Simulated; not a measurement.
## How far is this YAl2N3 from the hull?

Level of theory: DFT PBE, scalar-relativistic, plane waves, PAW. Settings: cutoff 420 eV, Γ-centred meshes spaced at most about 0.3 Å⁻¹ (2π included), Gaussian smearing. No spin polarisation.

The zero of energy is the elements' standard structures at the same level (N₂ as a molecule); no fitted shifts are applied.

Temperature and zero-point effects are left out.

The competitors are the elements and 8 reference phases of this chemical system (from databases or known types: AlN, Y2Al, Y3Al2, YAl, YAl2, YAl2N3, YAl3, YN), relaxed at the same level; other known phases may be missing.

The candidate was reached from: a relaxed cell, shaken at random and relaxed again.

```
Y Al N
1.0
     1.65631   -8.73778    0.00000
     1.65631    8.73778    0.00000
     0.00000    0.00000    5.26875
Y Al N
2 4 6
Direct
  0.38184 0.61816 0.97020
  0.61816 0.38184 0.47020
  0.28318 0.71682 0.45674
  0.05405 0.94595 0.99608
  0.71682 0.28318 0.95674
  0.94595 0.05405 0.49608
  0.74560 0.25440 0.30303
  0.95514 0.04486 0.85598
  0.60847 0.39153 0.91796
  0.39153 0.60847 0.41796
  0.25440 0.74560 0.80303
  0.04486 0.95514 0.35598
```

The lowest competing mixture at this composition:

| phase | space group | source | share of atoms | ΔE_f (eV/atom) |
| --- | --- | --- | --- | --- |
| AlN | P6_3mc (No. 186) | COD | 0.6667 | -1.368 |
| YN | Fm-3m (No. 225) | textbook type | 0.3333 | -1.699 |

Problem. What are the hull's energy here, the candidate's formation energy and its margin?

Solution. The hull lies at -1.478 eV/atom, the weighted sum of the last column. The candidate has -1.316 eV/atom, which is 162 meV/atom above it (163 meV/atom from unrounded values). The candidate matches no cell in the subsets of the Crystallography Open Database and the Materials Project at hand. It is metastable at best. Whether it is a true minimum wasn't tested by phonons.
